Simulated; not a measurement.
## Energy over volume and axial ratio for hypothetical Ag (diamond)

hypothetical Ag (diamond)

```cif
data_Ag8
_chemical_formula_sum 'Ag8'
_space_group_name_H-M_alt 'Fd-3m :1'
_space_group_IT_number 227
_space_group_name_Hall 'F 4d 2 3 -1d'
_cell_length_a 6.03827
_cell_length_b 6.03827
_cell_length_c 6.03827
_cell_angle_alpha 90.000
_cell_angle_beta 90.000
_cell_angle_gamma 90.000
loop_
_atom_site_label
_atom_site_type_symbol
_atom_site_symmetry_multiplicity
_atom_site_Wyckoff_symbol
_atom_site_fract_x
_atom_site_fract_y
_atom_site_fract_z
_atom_site_occupancy
Ag1 Ag 8 a 0.00000 0.00000 0.00000 1
```
(The calculation used a cell of 2 atoms; values per cell refer to that cell.)

Grid over V/V₀ and (c/a)/(c/a)₀, subscript 0 meaning the relaxed cell; the conventional c axis lies along z; no internal relaxation.

Computed with PBEsol (plane waves to 420 eV, PAW, scalar-relativistic). k mesh 13×13×13 (Γ-centred), Fermi-Dirac smearing 0.05 eV. Energies are smeared free energies. Compression counts positive. With partly filled bands, the response to shear is sensitive to the k mesh, so small differences along c/a are uncertain. Ag was placed on the diamond prototype; in this space group it isn't among the measured cells at hand, so it is a hypothetical phase, unless it forms under other conditions; the measured ambient cells at hand have space group No. 225. Ag was relaxed with its symmetry unable to fall. ΔE is measured from the relaxed starting cell.

ΔE (meV/atom), with V/V₀ across and (c/a)/(c/a)₀ down:

```csv
(c/a)/(c/a)₀ \ V/V₀,0.920,0.947,0.973,1.000,1.027,1.053,1.080
0.880,9,-4,-10,-11,-6,3,15
0.920,19,5,-3,-4,-1,7,18
0.960,26,10,1,-1,2,9,19
1.000,28,11,3,0,2,9,19
1.040,26,10,2,-1,2,9,19
1.080,21,6,-2,-4,-1,7,17
1.120,12,-2,-8,-9,-5,3,15
```

σxx (GPa), with V/V₀ across and (c/a)/(c/a)₀ down:

| (c/a)/(c/a)₀ \ V/V₀ | 0.920 | 0.947 | 0.973 | 1.000 | 1.027 | 1.053 | 1.080 |
|---|---|---|---|---|---|---|---|
| 0.880 | 4.6 | 2.8 | 1.2 | -0.1 | -1.1 | -2.0 | -2.8 |
| 0.920 | 4.7 | 2.9 | 1.4 | 0.1 | -1.0 | -1.9 | -2.6 |
| 0.960 | 4.6 | 2.8 | 1.3 | 0.1 | -1.0 | -1.8 | -2.6 |
| 1.000 | 4.4 | 2.7 | 1.2 | 0.0 | -1.0 | -1.9 | -2.6 |
| 1.040 | 4.1 | 2.4 | 1.0 | -0.2 | -1.2 | -2.0 | -2.7 |
| 1.080 | 3.5 | 1.9 | 0.6 | -0.5 | -1.4 | -2.2 | -2.8 |
| 1.120 | 3.0 | 1.4 | 0.2 | -0.9 | -1.8 | -2.5 | -3.1 |

Read from the data:

```
Quantity                                                              Result
-------------------------  -------------------------------------------------
Lowest place on the grid   V/V₀ = 1.000, (c/a)/(c/a)₀ = 0.880 (-11 meV/atom)
Highest place on the grid   V/V₀ = 0.920, (c/a)/(c/a)₀ = 1.000 (28 meV/atom)
```

The 49 points together took about 6 core-minutes (a rough figure).

(A scan under strain: stresses follow from slopes of the energy per volume, elastic moduli from its curvatures.)
